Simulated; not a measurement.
A starting guess for BePt:

```xyz
2
Lattice="2.6544 0.0000 0.0000 0.0000 2.6544 0.0000 0.0000 0.0000 3.4792" Properties=species:S:1:pos:R:3 pbc="T T T"
Be     1.3272     1.3272     1.7396
Pt     0.0000     0.0000     0.0000
```

### Question
What pressure does PBEsol in a plane-wave PAW code find here?

### Answer
-8.8 GPa.

### Question
Cell and atoms are relaxed under the start's symmetry. What changes?

### Answer
The volume shrinks by 8.4 % and the energy changes by -176 meV/atom; space group P4/mmm. Structure at the end of this first relaxation, on a coarse k-mesh:
```xyz
2
Lattice="2.7709 0.0000 0.0000 0.0000 2.7709 0.0000 0.0000 0.0000 2.9257" Properties=species:S:1:pos:R:3 pbc="T T T"
Be     1.3855     1.3855     1.4628
Pt     0.0000     0.0000     0.0000
```

A made-up cell: these elements were put on the sites of a structure type; neither database checked (COD, Materials Project) lists it. Its standing as an ambient phase is unchecked. The cell lies within 0.15 Å of space group Pm-3m (CsCl type), but stays tetragonal with all stresses relaxed to below 0.05 GPa. The cell was relaxed with PBEsol under the symmetry of its start; of distortions, only those at the zone centre were tested. The run is not spin-polarised. Spin–orbit coupling is left out wherever it is not named.

Potentials: the earlier of the program's two PAW sets. The files were generated under PBE; for other functionals the program regenerates the frozen cores, and for LDA and PBEsol the local potential too.
